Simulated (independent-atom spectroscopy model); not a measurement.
Calculated for a thin film: kinematic factor at the mean atomic weight, Rutherford cross section in the laboratory frame with L'Ecuyer screening, area = atoms × cross section. Energy loss, isotope splitting and nuclear resonances are left out, resolution is ideal, and atoms about as light as the ion give no peak. Conditions: 2 MeV ⁴He ions, scattering angle 160°.

Question: Every element of the compound shows at least one peak. Which elements are present, and in what ratio?

| energy (keV) | relative intensity |
| --- | --- |
| 639 | 7.3 |
| 1483 | 100.0 |

In this model the signal per atom, relative to the largest, is 0.0735 for the peak at 639, 1.00 for the peak at 1483.

Answer: CrN. Assignments: 639 N, 1483 Cr. Intensity over signal per atom gives N 7.3/0.0735 ≈ 100, Cr 100.0/1.00 ≈ 100, in the ratio 1 : 1.
